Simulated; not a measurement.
Ge (diamond, Fd-3m) under volume change, plane-wave PAW r²SCAN+D4, scaled uniformly.

| V (Å³/atom) | E − E(relaxed) (meV/atom) | P (GPa) | gap on the k-mesh (eV) |
|---|---|---|---|
| 20.564 | [?] | [?] | [?] |
| 21.242 | 20.9 | 5.26 | 0.71 |
| 21.920 | 4.9 | 2.40 | 0.60 |
| 22.598 | 0.0 | -0.02 | 0.46 |
| 23.276 | [?] | [?] | [?] |
| 23.954 | 16.7 | -3.65 | 0.00 |
| 24.632 | 35.2 | -5.07 | 0.00 |

**Question.** Complete the blanks.

**Answer.** 
- 23.276, E − E(relaxed) (meV/atom): 4.5
- 23.276, P (GPa): -2.04
- 23.276, gap on the k-mesh (eV): 0.17
- 20.564, E − E(relaxed) (meV/atom): 50.2
- 20.564, P (GPa): 8.67
- 20.564, gap on the k-mesh (eV): 0.68

**Question.** What does a third-order Birch–Murnaghan fit give for V₀, B₀ and B′?

**Answer.** V₀ = 22.60 Å³/atom, B₀ = 72.8 GPa, B′ = 5.0.

Symmetry was held in the r²SCAN+D4 relaxation. The volume moved by -24 % from the start of the relaxation. Spin–orbit coupling is left out wherever it is not named.

Potentials: the earlier of the program's two PAW sets. The files were generated under PBE; for other functionals the program regenerates the frozen cores, and for LDA and PBEsol the local potential too.
